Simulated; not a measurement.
**Data sheet: Y (DFT)**

Y:
```yaml
crystal:
  lattice:
    - [1.77700, 1.02595, 8.48593]
    - [-1.77700, 1.02595, 8.48593]
    - [0.00000, -2.05191, 8.48593]
  atoms:
    - { symbol: Y, position: [0.00000, 0.00000, 0.00000] }
    - { symbol: Y, position: [0.22194, 0.22194, 0.22194] }
    - { symbol: Y, position: [0.77806, 0.77806, 0.77806] }
```

Space group R-3m (No. 166), 9R (Sm type); conventional cell a = b = 3.554 Å, c = 25.458 Å, α = β = 90.00°, γ = 120.00°.

Method: PBEsol (plane waves, PAW). The cell and atoms are relaxed at this level. Other levels are named where they apply.

### Cell and energy

| Item | Result |
|---|---|
| Volume per atom | 30.94 Å³ |
| Density | 4.77 g/cm³ |

### Electronic structure

| Item | Value |
|---|---|
| Electronic character | metallic (no gap) |
| Density of states at the Fermi level | 1.4 states/eV per atom (mean over ±0.08 eV) |
| Gap with spin–orbit coupling | none (metallic) |

### Magnetism

| Property | Value |
|---|---|
| Magnetic order | non-magnetic (starting moments vanished) |

### Mechanics

| Item | Value |
|---|---|
| Bulk modulus (Birch–Murnaghan fit) | 42.0 GPa |
| Pressure derivative B′ | 3.2 |

### Phonons

| Property | Value |
|---|---|
| Highest zone-centre frequency | 135 cm^-1 |
| Zone-centre stability | no imaginary mode at Γ |

The workflow started from a Materials Project entry (that database holds measured and hypothetical structures alike); the Crystallography Open Database copy checked does not list it. It is not the phase usual at ambient conditions (space group No. 194). The PBEsol relaxation kept the symmetry of its start. The workflow began spin-polarised and lost its moments. As this level gives no gap, phonon frequencies hold no LO–TO term and depend on the k-mesh and smearing (Fermi–Dirac, 0.1 eV here). Axis ratios of metals converge slowly with the k-mesh, so a and c are less sure than the volume. Spin–orbit coupling is left out wherever it is not named.

Potentials: the later of the program's two PAW sets.
